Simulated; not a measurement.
Crystals of one structure type (CsCl type) and one family of elements, relaxed and computed with LDA (plane waves, PAW).

```
crystal  V (Å³/atom)  highest Γ mode, no LO–TO term (cm⁻¹)
-------  -----------  ------------------------------------
AlNi           11.36                                   308
GaNi           11.46                                   219
AlPt           14.03                                     ?
InPd           16.61                                   150
```

Task: Fit a straight line to ln ω against ln V and predict the withheld value.

Result: Least squares on the 3 shown rows: ln ω = -1.48 × ln V + (9.165), with a scatter of 13 %. For AlPt this gives 192. The run itself gave 226, which is off by somewhat more than the scatter. Volume alone doesn't set the frequency: AlNi and GaNi have nearly the same volume but very different frequencies, and the atomic masses and bond stiffness matter too.

Standing as an ambient phase not checked: GaNi, CsCl type; AlPt, CsCl type. Perhaps ordered models of mixed-site phases: AlPt, CsCl type. All cells were relaxed under the symmetry of their starts (and spin orders); stability against distortions was not tested throughout. Rows with no word on spin ran without spin polarisation. Spin–orbit coupling is left out wherever it is not named.

Potentials: the later of the program's two PAW sets.
